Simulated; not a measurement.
A starting guess for Ge:

```
CELL_PARAMETERS angstrom
      0.00000     2.83000     2.83000
      2.83000     0.00000     2.83000
      2.83000     2.83000     0.00000
ATOMIC_POSITIONS crystal
  Ge 0.50000 0.50000 0.50000
  Ge 0.75000 0.75000 0.75000
```

Problem. What pressure does r²SCAN (plane waves, PAW) find here?

Solution. 0.5 GPa.

Problem. Cell and atoms are relaxed under the start's symmetry. What changes?

Solution. The volume grows by 0.7 % and the energy changes by 0 meV/atom; space group Fd-3m. Structure at the end of this first relaxation, on a coarse k-mesh:
```
CELL_PARAMETERS angstrom
      0.00000     2.83629     2.83629
      2.83629     0.00000     2.83629
      2.83629     2.83629     0.00000
ATOMIC_POSITIONS crystal
  Ge 0.50000 0.50000 0.50000
  Ge 0.75000 0.75000 0.75000
```

Symmetry was held in the r²SCAN relaxation.

Potentials: the later of the program's two PAW sets.
